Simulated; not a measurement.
Be2C:
```cif
data_CBe2
_chemical_formula_sum 'Be2 C1'
_space_group_name_H-M_alt 'P 1'
_space_group_IT_number 1
_cell_length_a 3.06067
_cell_length_b 3.06067
_cell_length_c 3.06067
_cell_angle_alpha 60.000
_cell_angle_beta 60.000
_cell_angle_gamma 60.000
loop_
_space_group_symop_operation_xyz
  'x, y, z'
loop_
_atom_site_label
_atom_site_type_symbol
_atom_site_fract_x
_atom_site_fract_y
_atom_site_fract_z
_atom_site_occupancy
Be1 Be 0.25000 0.25000 0.25000 1
Be2 Be 0.75000 0.75000 0.75000 1
C1 C 0.00000 0.00000 0.00000 1
```

Relaxed with PBE.

Question: Decompose the optical modes at the zone centre into irreducible representations, and say which are infrared and Raman allowed.

Answer: Point group m-3m: Γ_opt = T1u + T2g. Infrared: T1u. Raman: T2g.

Question: Assign frequencies (DFPT, PBE (plane waves, PAW); without the LO–TO term).

Answer: T1u 634, T2g 696 cm⁻¹.

Space group Fm-3m (fluorite or antifluorite type). Symmetry was held in the PBE relaxation; phonons on a q-mesh show no instability.

Potentials: the later of the program's two PAW sets.
